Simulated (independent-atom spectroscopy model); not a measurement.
X-ray reflectivity of GaN / SiC

Model calculation of the specular X-ray reflectivity by Parratt recursion with Névot-Croce roughness and Henke factors; no beam divergence or background; θ is the grazing angle of incidence, not 2θ. Photon energy 8047.8 eV; layers from the top.

| layer | density (g/cm³) | thickness (nm) | roughness of its top (nm) |
| --- | --- | --- | --- |
| GaN | 5.72 | 2.1 | 0.38 |
| SiC | 3.21 | substrate | 0.7 |

| θ (°) | log₁₀ R |
| --- | --- |
| 0.1 | -0.01 |
| 0.15 | -0.01 |
| 0.2 | -0.02 |
| 0.25 | -0.05 |
| 0.3 | -0.82 |
| 0.35 | -1.20 |
| 0.4 | -1.46 |
| 0.45 | -1.67 |
| 0.5 | -1.84 |
| 0.55 | -1.99 |
| 0.6 | -2.13 |
| 0.65 | -2.26 |
| 0.7 | -2.38 |
| 0.75 | -2.50 |
| 0.8 | -2.61 |
| 0.85 | -2.72 |
| 0.9 | -2.82 |
| 0.95 | -2.93 |
| 1 | -3.03 |
| 1.05 | -3.13 |
| 1.1 | -3.24 |
| 1.15 | -3.34 |
| 1.2 | -3.45 |
| 1.25 | -3.55 |
| 1.3 | -3.65 |
| 1.35 | -3.75 |
| 1.4 | -3.86 |
| 1.45 | -3.96 |
| 1.5 | -4.06 |
| 1.55 | -4.16 |
| 1.6 | -4.26 |
| 1.65 | -4.35 |
| 1.7 | -4.45 |
| 1.75 | -4.53 |
| 1.8 | -4.62 |
| 1.85 | -4.70 |
| 1.9 | -4.78 |
| 1.95 | -4.85 |
| 2 | -4.93 |
| 2.05 | -4.99 |
| 2.1 | -5.06 |
| 2.15 | -5.12 |
| 2.2 | -5.18 |
| 2.25 | -5.24 |
| 2.3 | -5.30 |
| 2.35 | -5.36 |
| 2.4 | -5.42 |
| 2.45 | -5.48 |
| 2.5 | -5.54 |
| 2.55 | -5.60 |

The reflectivity stays below one half from 0.3° on. Away from its ends the grid shows no minima deeper than 0.02 in log₁₀ R, and log₁₀ R is -5.6 at 2.55°.
